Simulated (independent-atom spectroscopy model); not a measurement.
## SmCuO₂: neutron scattering length density

Material: SmCuO₂, density 6.182 g/cm³ (from a cell in the Crystallography Open Database). Computed from tabulated neutron scattering lengths and cross sections; absorption goes as the wavelength, and magnetic scattering is left out. The compound holds a resonant absorber, so the scattering length and the 1/v rule are uncertain.

Input settings:

```yaml
task: "neutron"
elements: ["Sm", "Cu", "O"]
counts: [1, 1, 2]
density: 6.182   # g/cm^3
wavelength: 1.798   # A
hydrogen: "none present"
```

Wavelength 1.798 Å.

* Scattering length density: 2.93 × 10⁻⁶ Å⁻²
* Absorption coefficient: 89.7 cm⁻¹
* Incoherent coefficient: 0.599 cm⁻¹
* N × coherent cross section (no crystal structure): 0.248 cm⁻¹
* 1/e length, absorption and incoherent: 0.111 mm
* X-ray scattering length density at Cu Kα (rₑNΣf₁, Henke): 42.5 × 10⁻⁶ Å⁻²
